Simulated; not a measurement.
An input for a plane-wave PAW code:

```yaml
crystal:
  lattice:
    - [0.0, 4.1304548731, 4.1304548731]
    - [4.1304548731, 0.0, 4.1304548731]
    - [4.1304548731, 4.1304548731, 0.0]
  atoms:
    - { symbol: Ra, position: [0.75, 0.75, 0.75] }
    - { symbol: Ra, position: [0.5, 0.5, 0.5] }
    - { symbol: Ag, position: [0.0, 0.0, 0.0] }
    - { symbol: Ag, position: [0.25, 0.25, 0.25] }
basis:
  ecutwfc: 600
  ecutrho_ratio: 5
kpoints:
  mp_grid: { grid: [6, 6, 6] }
hamiltonian:
  xc: pbesol
scf:
  occupations: { method: gaussian, width: 0.05 }
output:
  forces: true
  stress: true
  eigenvalues: true
```

The structure was built from a prototype; whether the compound forms in it isn't claimed.

Q: Before reading the output: what should come out?

A: Pressure -2.7 GPa, gap on the mesh zero (metallic) (PBEsol, scalar-relativistic).

The output:

```
Pseudopotentials: kind: paw
Pseudopotential: Ra, paw, valence charge 20, recommended cutoff 540 eV (normal), Ra.paw
Pseudopotential: Ag, paw, valence charge 19, recommended cutoff 420 eV (normal), Ag.paw
Crystal: 4 atoms, lattice volume = 140.937 Å³
Basis set: ecut = 600 eV, 4693 PW (Γ), exchange–correlation on 108×108×108 points (8 copies of the dense FFT grid, shifted against one another)
Bands: 47, of which v1, the nominal top of the filled ones, is band 39 counted from 1 (38 counted from 0)
Symmetry: 48 space group operations
Space group: Fd-3m (ITA 227), of the structure as read, at distance tolerance 5.2e-5 Å
k-points: 16 of 216
Initial density: superposition of atomic densities (chi_scale 0.1, normalization cell, long waves kept (reshape's long-wave potential 0.00 eV rms))
Initial wavefunctions: pseudopotential atomic-orbital guess
Functional: x = pbesol(κ = 0.804, μ = 0.12346), c = pbesol(β = 0.046)
```

```
SCF iter   1: F=—  HF=-45433.105383 eV  |F-HF|=—  |Δ(HF+E_count)|=         —  Δρ=3.08e-1  dr2=2.61e2
SCF iter   2: F=—  HF=-45420.881308 eV  |F-HF|=—  |Δ(HF+E_count)|=    1.22e1  Δρ=1.32e-1  dr2=4.93e1
SCF iter   3: F=—  HF=-45416.766108 eV  |F-HF|=—  |Δ(HF+E_count)|=    4.12e0  Δρ=5.94e-2  dr2=1.15e1
SCF iter   4: F=—  HF=-45415.093224 eV  |F-HF|=—  |Δ(HF+E_count)|=    1.67e0  Δρ=2.50e-2  dr2=2.21e0
SCF iter   5: F=—  HF=-45414.770787 eV  |F-HF|=—  |Δ(HF+E_count)|=   3.22e-1  Δρ=1.50e-2  dr2=7.92e-1
SCF iter   6: F=—  HF=-45414.601914 eV  |F-HF|=—  |Δ(HF+E_count)|=   1.69e-1  Δρ=5.40e-3  dr2=8.84e-2
SCF iter   7: F=—  HF=-45414.584029 eV  |F-HF|=—  |Δ(HF+E_count)|=   1.79e-2  Δρ=2.30e-3  dr2=1.72e-2
SCF iter   8: F=—  HF=-45414.579674 eV  |F-HF|=—  |Δ(HF+E_count)|=   4.36e-3  Δρ=1.14e-4  dr2=1.63e-5
SCF iter   9: F=—  HF=-45414.579577 eV  |F-HF|=—  |Δ(HF+E_count)|=   9.69e-5  Δρ=1.52e-4  dr2=6.51e-5
SCF iter  10: F=—  HF=-45414.579561 eV  |F-HF|=—  |Δ(HF+E_count)|=   1.58e-5  Δρ=1.92e-5  dr2=1.19e-6
SCF iter  11: F=-45414.579561 eV  HF=-45414.579561 eV  |F-HF|=1.22e-8  |Δ(HF+E_count)|=   2.65e-7  Δρ=2.74e-6  dr2=1.46e-8
```

```
SCF 1 converged in 11 iterations: F = -45414.579561 eV  dr2 = 1.46e-8
SCF converged after 11 iterations
Free energy (F): -45414.579561 eV
E sigma→0 (E₀):  -45414.575653 eV
Entropy (-TS):   -0.007816 eV (-1.954 meV/atom)
Fermi energy:    11.422844 eV
--- Per-component energies (eV) ---
  E_band       = -1791.255887
  E_kinetic    = 1703.711664
  E_local      = -11623.110754  (includes V_loc(G=0)·N_el)
  E_nonlocal   = 1142.129695
  E_hartree    = 4756.231316
  E_xc         = -1552.643877
  E_vxc        = -856.646156  (∫ρ·V_xc dr)
  E_paw        = -30190.353717  (= ΣΔE_a)
  E_vpaw       = -1669.815487  (= ΣTr[D̂ρ^β])
  E_aug_tail   = 0.000437  (compensation charges beyond the density's cutoff)
  E_ewald      = -9651.618416
  E_core_change = 1.081907  (= ΣΔE_core)
  E_smearing   = -0.007816  (= −TS)
--- Forces (eV/Å), atoms counted from 1 ---
  atom   1  Ra     0.00000000     0.00000000     0.00000000
  atom   2  Ra     0.00000000     0.00000000     0.00000000
  atom   3  Ag     0.00000000     0.00000000     0.00000000
  atom   4  Ag     0.00000000     0.00000000     0.00000000
--- Stress (GPa, compression-positive) ---
       -2.659332       0.000000       0.000000
        0.000000      -2.659332       0.000000
        0.000000       0.000000      -2.659332
  P = ⅓ Tr σ = -2.6593 GPa (-26.593 kbar)
```

It took of the order of 20 core-seconds on a shared host.

Total energies depend on the potentials used, so only differences within one code and one set of settings carry meaning.

No spin–orbit coupling, a notable omission for heavy elements.
